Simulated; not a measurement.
**Calculated with an electronic-structure code: LaIn5, settings compared**

input.yaml:

```yaml
crystal:
  lattice:
    - [3.174567, 5.498506, 0.0]
    - [-3.174567, 5.498506, 0.0]
    - [0.0, 0.0, 4.943555]
  atoms:
    - { symbol: In, position: [0.3333, 0.3334, 0.0] }
    - { symbol: In, position: [0.6666, 0.6667, 0.0] }
    - { symbol: La, position: [0.0, 0.0, 0.0] }
    - { symbol: In, position: [0.5, 0.5, 0.5] }
    - { symbol: In, position: [0.5, 0.0, 0.5] }
    - { symbol: In, position: [0.0, 0.5, 0.5] }
  symmetry: { tolerance: 0.0003 }
kpoints:
  mp_grid: { grid: [4, 4, 4], shift: [0, 0, 0] }
magnetization:
  spin_polarized: false
scf:
  occupations: { method: fermi_dirac }
hamiltonian:
  pseudopotentials: { kind: paw }
  xc: r2scan
  hubbard:
    projectors: all-electron-ortho-atomic
    sites: [{ species: La, l: f, u_eff: 1.32 }]
basis:
  ecutwfc: 500
output:
  forces: true
  stress: true
  eigenvalues: true
```

Launch command:

```bash
dft run input.yaml --threads 1 --pin off --max-ram 2560MiB --backend cpu --events-out ev --progress --plain --runs-dir out
```

Origin of the cell: a known structure type with other elements, at an estimated volume, so it need not be a known compound.

The smearing width isn't typed, so it takes its default of 0.1 eV.

Output of this run (shortened):

```
Warning: the atoms were moved onto the symmetric positions of the space group found under crystal.symmetry.tolerance 3.0e-4 (fractional; no operation is sought that the atoms, as they stand i […]
In: projections on atomic orbitals take those of the free atom [Kr] 4d10 5s2 5p1, of charge +0.00 (hamiltonian.pseudopotentials.projection_atoms); the dataset's partial waves leave at most 3. […]
La: projections on atomic orbitals take those of the free atom [Kr 4d10] 4f0 5s2 5p6 5d1 6s2, of charge +0.00 (hamiltonian.pseudopotentials.projection_atoms); the dataset's partial waves leav […]
Pseudopotentials: kind: paw
Pseudopotential: In, paw, valence charge 13, recommended cutoff 500 eV (meta_gga), In.paw
Pseudopotential: La, paw, valence charge 11, recommended cutoff 500 eV (meta_gga), La.paw
Functional definition: r2SCAN
  exchange = r2scan_x(k0 = k0, k1 = k1, a1 = a1)
  correlation = r2scan_c
Crystal: 6 atoms, lattice volume = 172.583 Å³
Basis set: ecut = 500 eV, 4381 PW (Γ), exchange–correlation on 192×192×160 points (64 copies of the dense FFT grid, shifted against one another)
[… 10 lines left out …]
Initial density: superposition of atomic densities (chi_scale 0.1, normalization cell, long waves of neutral atoms under a Hubbard term (reshape's long-wave potential 0.00 eV rms, cloud 3.49 Å wide))
Functional: x = r2scan, c = r2scan; τ floored in thin density (d = 2e-4 eV/Å³)
SCF iter   1: F=—  HF=-34325.215971 eV  Δρ=2.38e-2  dr2=2.54e0  dr2_τ=1.83e-2
SCF iter   2: F=—  HF=-34324.913312 eV  Δρ=1.43e-2  dr2=5.11e-1  dr2_τ=6.52e-3  defer=1
SCF iter   3: F=—  HF=-34324.938029 eV  Δρ=5.07e-3  dr2=5.29e-2  dr2_τ=1.81e-3
SCF iter   4: F=—  HF=-34324.950035 eV  Δρ=1.08e-3  dr2=3.10e-3  dr2_τ=8.85e-5
SCF iter   5: F=—  HF=-34324.952113 eV  Δρ=4.56e-4  dr2=7.12e-4  dr2_τ=7.00e-6
SCF iter   6: F=—  HF=-34324.952625 eV  Δρ=1.65e-4  dr2=1.51e-4  dr2_τ=5.15e-7
SCF iter   7: F=—  HF=-34324.952722 eV  Δρ=6.80e-5  dr2=1.76e-5  dr2_τ=1.10e-7
SCF iter   8: F=—  HF=-34324.952732 eV  Δρ=2.43e-5  dr2=1.71e-6  dr2_τ=2.36e-8
SCF iter   9: F=—  HF=-34324.952734 eV  Δρ=9.91e-6  dr2=3.93e-7  dr2_τ=6.24e-9
SCF iter  10: F=-34324.952734 eV  HF=-34324.952734 eV  Δρ=4.80e-6  dr2=5.67e-8  dr2_τ=8.65e-10
SCF 1 converged in 10 iterations: F = -34324.952734 eV  dr2 = 5.67e-8
SCF converged after 10 iterations
Free energy (F): -34324.952734 eV
Harris-Foulkes:  -34324.952734 eV  (|F-HF|=3.24e-8)
Internal energy: -34324.846156 eV  (E = F + TS)
E sigma→0 (E₀):  -34324.899445 eV
Entropy (-TS):   -0.106578 eV (-17.763 meV/atom)
Fermi energy:    10.306834 eV
--- Per-component energies (eV) ---
  E_band       = -229.216601
  E_kinetic    = 1398.709755
  E_local      = -6469.783462  (includes V_loc(G=0)·N_el)
  E_nonlocal   = 1926.638299
  E_hartree    = 2588.310170
  E_xc         = -1137.798334
  E_vxc        = -696.458531  (∫ρ·V_xc dr)
  E_hubbard    = 0.076428  (on-site DFT+U / exact-exchange correction)
  E_vhub       = 0.075677  (the Hubbard potential's part of the band-sum identity)
  E_paw        = -26349.701081  (= ΣΔE_a)
  E_vpaw       = -1611.527840  (= ΣTr[D̂ρ^β])
  E_aug_tail   = 0.000038  (compensation charges beyond the density's cutoff)
  E_vtau       = 46.512530  (kinetic-family band-sum trace: ∫τ·v_τ [+ j·A + Jᵃ·Aᵃ] dr)
  E_ewald      = -6286.194212
  E_core_change = 4.896242  (= ΣΔE_core)
  E_smearing   = -0.106578  (= −TS)
  Σ components = -34324.952734   (vs F -34324.952734, Δ=0.00e0)
[… 3 lines left out …]
  atom   3  La    -0.000000     0.000000     0.000000
  atom   4  In     0.000000    -0.000000     0.000000
  atom   5  In    -0.000000    -0.000000     0.000000
  atom   6  In     0.000000    -0.000000     0.000000
  max |Σ_I F_I| component: 1.85e-17 eV/Å
--- Stress (GPa, compression-positive) ---
       -1.964550      -0.000000       0.000000
       -0.000000      -1.964550       0.000000
        0.000000       0.000000       0.772941
  P = ⅓ Tr σ = -1.0521 GPa (-10.521 kbar)
Occupation matrices written to <dir>
```

The same input was run again with these changes:

1. `accuracy` default → high
2. `hamiltonian.xc` r2scan → pbesol; `scf.mixing.algorithm` default → anderson; `scf.mixing.beta` default → 0.3; `scf.mixing.ndim` default → 2
3. `accuracy` default → low
4. `basis.ecutwfc` 500 → "20 eV"; `scf.max_iter` default → 100

| run | end | SCF iterations | P (GPa) | max force component (eV/Å) | moment (μB) | ΔE(σ→0) (meV/atom) |
| --- | --- | --- | --- | --- | --- | --- |
| base | converged | 10 | -1.05 | 0.000 | – | 0 |
| 1 | converged | 13 | -1.05 | 0.000 | – | -0.05 |
| 2 | converged | 18 | -2.15 | 0.000 | – | – |
| 3 | converged | 10 | -1.05 | 0.000 | – | 0.09 |
| 4 | input refused | 0 | – | – | – | – |

Energies are compared only where functional, datasets, charge and starting cell are the same.

Caveats of the base run: no spin-orbit coupling, though heavy elements are present; the k mesh is coarse if the cell is a metal.

Time of the base run: 22 s of wall time on 1 CPU thread(s) of a shared host, from the program's own first density.
